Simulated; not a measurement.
**Zr₃TiO₈: from a guess to a relaxed structure**

All numbers below come from DFT PBE, scalar-relativistic, plane waves, PAW. Cutoff 420 eV, Gaussian smearing, Γ-centred meshes. Cell and atoms relax first on a coarse mesh and then on a converged one. In between, the cell is made exact in the group found at 0.06 Å. The steps can't lower the symmetry of their start. Collinear spin, starting moments Ti 1.0 μB; they died out on the coarse mesh, so the last step has no spin.

The guess for Zr₃TiO₈ is an ordering in P-4m2 (No. 115): Its size is a rough estimate.

```xyz
12
Lattice="3.6183 0.0000 0.0000 0.0000 3.6183 0.0000 0.0000 0.0000 10.5031" Properties=species:S:1:pos:R:3 pbc="T T T"
Zr    0.0000    0.0000    0.0000
Zr    1.8092    1.8092    2.6258
Zr    1.8092    1.8092    7.8773
Ti    0.0000    0.0000    5.2515
O     0.0000    1.8092    1.5848
O     0.0000    1.8092    6.8363
O     0.0000    1.8092    4.2105
O     0.0000    1.8092    9.4621
O     1.8092    0.0000    3.6668
O     1.8092    0.0000    8.9183
O     1.8092    0.0000    1.0410
O     1.8092    0.0000    6.2925
```

Energies over the elements count from the elements' standard structures at the same level (O₂ as a molecule), with no fitted energy shifts.

Task: Describe the relaxed structure.

Result: The symmetry stays P-4m2 (No. 115). The volume per atom shrinks by 2.2 %, from 11.5 to 11.2 Å³. The shortest distance goes from 2.09 Å (Ti–O and Zr–O) to 1.99 Å (Ti–O). The energy falls by about 0.03 eV/atom (the start's value is from the coarse mesh). Conventional cell: a = 3.570 Å, c = 10.557 Å. Zr on a site of symmetry -4m2 is surrounded by 4 O at 2.05 Å and 4 O at 2.44 Å; Zr on a site of symmetry 2mm is surrounded by 4 O at 2.04–2.05 Å, 4 O at 2.44–2.48 Å, 8 Zr at 3.57–3.68 Å and 4 Ti at 3.62 Å; Ti is surrounded by 4 O at 1.99 Å, 4 O at 2.40 Å, 4 Ti at 3.57 Å and 8 Zr at 3.62 Å; O on its first site is surrounded by 2 Zr at 2.05 Å, 2 Zr at 2.44 Å and 6 O at 2.61–2.73 Å; O on its second site has 2 Zr at 2.04 Å, 2 Ti at 2.40 Å and 6 O at 2.49–2.66 Å; 2 more sites not described.

```cif
data_structure
_symmetry_space_group_name_H-M 'P-4m2'
_symmetry_Int_Tables_number 115
_cell_length_a 3.5697
_cell_length_b 3.5697
_cell_length_c 10.5567
_cell_angle_alpha 90.000
_cell_angle_beta 90.000
_cell_angle_gamma 90.000
_cell_volume 134.52
loop_
_atom_site_label
_atom_site_type_symbol
_atom_site_symmetry_multiplicity
_atom_site_Wyckoff_symbol
_atom_site_fract_x
_atom_site_fract_y
_atom_site_fract_z
_atom_site_occupancy
Zr1 Zr 1 a 0.00000 0.00000 0.00000 1
Zr2 Zr 2 f 0.50000 0.50000 0.25389 1
Ti1 Ti 1 d 0.00000 0.00000 0.50000 1
O1 O 2 g 0.00000 0.50000 0.15816 1
O2 O 2 g 0.00000 0.50000 0.65225 1
O3 O 2 g 0.00000 0.50000 0.41683 1
O4 O 2 g 0.00000 0.50000 0.90412 1
```

Task: Give its energy and gap.

Result: The formation energy is −3.228 eV/atom. The gap on the 8×8×4 mesh of the 12-atom cell is 2.30 eV.

A negative formation energy is needed for stability but isn't enough: competing phases decide.

The last run used Gaussian smearing of 0.02 eV. Kohn–Sham gaps at this level usually fall short of measured ones. A later test with randomly moved atoms led to a structure 80 meV/atom lower, so this end is a saddle point or a shallow minimum. In all, the 3 runs took 120 s on 4 threads of Arm Neoverse V2, with other jobs on the host.
